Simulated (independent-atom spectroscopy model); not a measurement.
# KMgH₉C₂O₁₀: photoelectron survey

Material: KMgH₉C₂O₁₀, density 1.936 g/cm³ (from a DFT-relaxed cell). Peak areas are calculated for a homogeneous solid (computed cross sections, dipole angular factors, TPP-2M paths, tabulated binding energies of the elements, no chemical shifts). The TPP-2M gap parameter is set to 0, which shortens the paths if the solid is an insulator. Listed are full shells bound by more than 14 eV, with kinetic energy above 150 eV and area above 1 % of the strongest (a doublet is listed only if both partners pass the cuts on binding and kinetic energy, and then whole if its stronger partner passes 1 %); Auger lines and the 2s levels of N, O and F are left out, and shallow levels are bands in real solids.

Conditions: photon energy 1486.7 eV, 54.7° between source and analyser.

```
binding energy (eV)  assignment  relative intensity
               18.3        K 3p                 1.7
               34.8        K 3s                 1.4
               49.3       Mg 2p                 1.6
               88.6       Mg 2s                 2.7
              284.2        C 1s                 8.1
              294.6     K 2p3/2                10.6
              297.3     K 2p1/2                 5.5
              378.6        K 2s                 8.9
              532.0        O 1s               100.0
             1303.0       Mg 1s                12.9
```

Question: How do the shares of the listed intensity compare with the atomic fractions?

Answer: O: 65.2 % of the intensity, 43.5 % of the atoms; K: 18.3 % of the intensity, 4.3 % of the atoms; Mg: 11.1 % of the intensity, 4.3 % of the atoms; C: 5.3 % of the intensity, 8.7 % of the atoms. Subshell cross sections and mean free paths differ from peak to peak. No peak is listed for H (not excited, outside the range or under the cut).
